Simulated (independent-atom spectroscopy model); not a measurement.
## Data sheet for K₂La₂Ti₃O₁₀ from an independent-atom model

Density 4.765 g/cm³ (from a DFT-relaxed cell); formula mass 660 g/mol; mass fractions K 11.9 %, La 42.1 %, Ti 21.8 %, O 24.3 %.

**X-ray fluorescence.** Calculated with the Sherman equation for a thick sample under monochromatic light: primary fluorescence only, ideal detector. Only a fixed set of main lines is modelled (Kα, Kβ; from Sc Lℓ, Lη, Lα, Lβ1-4,6,15, Lγ1-3; from Gd Mα and Mβ, which are rough), and Siegbahn partners within 80 eV are merged at their weighted mean. Lines under 1 keV or 0.3 % are left out.

Conditions: 59.54 keV photons, incidence 30°, take-off 60° from the surface.

| energy (keV) | assignment | relative intensity | depth (μm) |
| --- | --- | --- | --- |
| 4.649 | La Lα1,2 | 0.57 | 7.3 |
| 33.034 | La Kα2 | 53.7 | 150 |
| 33.442 | La Kα1 | 100.0 | 160 |
| 37.720 | La Kβ3 | 11.3 | 170 |
| 37.801 | La Kβ1 | 21.9 | 170 |
| 38.728 | La Kβ2 | 7.3 | 180 |

The depth is the 1/e sampling depth of each line in this geometry.

**Electron-excited X-ray lines.** Line intensities are computed for a thin foil, without absorption or detector efficiency. Only a fixed set of main lines is modelled (Kα, Kβ; from Sc Lℓ, Lη, Lα, Lβ1-4,6,15, Lγ1-3; from Gd Mα and Mβ, which are rough), and Siegbahn partners within 80 eV are merged at their weighted mean. Lines under 0.5 % are left out.

Conditions: 60 keV beam, spectrum up to 20 keV.

Peaks as energy (keV) (assignment, relative intensity): 0.395 (Ti Lℓ, 5.5), 0.401 (Ti Lη, 1.9), 0.452 (Ti Lα1,2, 13.4), 0.458 (Ti Lβ1, 4.9), 0.525 (O Kα1,2, 100.0), 0.529 (Ti Lβ3,4, 1.8), 3.313 (K Kα1,2, 33.4), 3.590 (K Kβ1,3, 3.9), 4.121 (La Lℓ, 1.1), 4.509 (Ti Kα1,2, 49.6), 4.649 (La Lα1,2, 28.9), 4.932 (Ti Kβ1,3, 6.4), 5.042 (La Lβ1, 12.6), 5.062 (La Lβ4, 1.9), 5.143 (La Lβ3, 2.9), 5.384 (La Lβ2,15, 4.7), 5.792 (La Lγ1, 2.1), 6.069 (La Lγ2,3, 1.1).

**Electron mean free paths.** Calculated: TPP-2M for λ, Dirac partial waves of free atoms for elastic scattering, and the effective attenuation length L = λ(1 − 0.738 ω), ω being the single-scattering albedo. The TPP-2M gap parameter is set to 0, which shortens the paths if the solid is an insulator. Both formulas are extrapolated above 2 keV.

TPP-2M valence count per formula unit: 92; free-electron plasmon energy 23.5 eV.

```
energy (eV)  inelastic λ (nm)  elastic (nm)  transport (nm)  albedo  attenuation length (nm)
        100             0.510         0.262           0.654   0.438                    0.345
       1200              2.27          1.09            9.66   0.190                     1.95
       1210              2.28          1.10            9.77   0.189                     1.96
       2000              3.39          1.52            19.6   0.147                     3.02
       3000              4.70          2.00            35.3   0.117                     4.29
       4370              6.41          2.61            62.3   0.093                     5.96
       5000              7.16          2.88            76.2   0.086                     6.71
      10000              12.8          4.81             226   0.054                     12.3
```
